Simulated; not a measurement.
Formation energy of RaAl2 in the MoSi2-type structure

Method: PBEsol, scalar-relativistic; no spin polarisation; PAW, 600 eV, Γ-centred 12×12×12 mesh, 0.05 eV Gaussian smearing; PAW files: the program's generated set soft_2.

The structure was built from a prototype; whether the compound forms in it isn't claimed.

The structure is tetragonal, space group I4/mmm (No. 139). Conventional cell: a = 3.678 Å, b = 3.678 Å, c = 12.553 Å, α = 90.00°, β = 90.00°, γ = 90.00°. Around Ra (site symmetry 4/mmm) lie 10 Al at 3.66 to 3.70 Å and 4 Ra at 3.68 Å. Al (site symmetry 4mm) has 4 Al at 2.83 Å as nearest neighbours. (Neighbours are counted to 15 % beyond the shortest distance.)

The elements were computed in their standard states with the same datasets, cutoff and functional (metals past bismuth relaxed, though not below 94.5 % of their measured volumes, the rest of the way estimated from pressure and bulk modulus). Total energies depend on the potentials used, so only differences within one code and one set of settings carry meaning.

Energy of the relaxed cell (3 atoms, smearing extrapolated to zero): -16234.168 eV. Elements, in eV/atom: Ra -15185.392, Al -524.545.

Task: What is the formation energy?

Result: [-16234.168 − (1 × -15185.392 + 2 × -524.545)] / 3 = 0.10 eV/atom, or 10 kJ per mole of atoms.

The value is for 0 K, without zero-point energy. A positive value means that this structure is unstable even against the elements at this level.

Scalar-relativistic only: spin–orbit splittings of the heavy atoms' levels are missing.

Wall times with 3 atoms in the input, where recorded: PBEsol single point, 39 s; PBEsol fixed-volume relaxation (3 runs), 40 to 44 s each. They ran on 4 threads (processor not recorded). This isn't a like-for-like benchmark. The program was a development build.
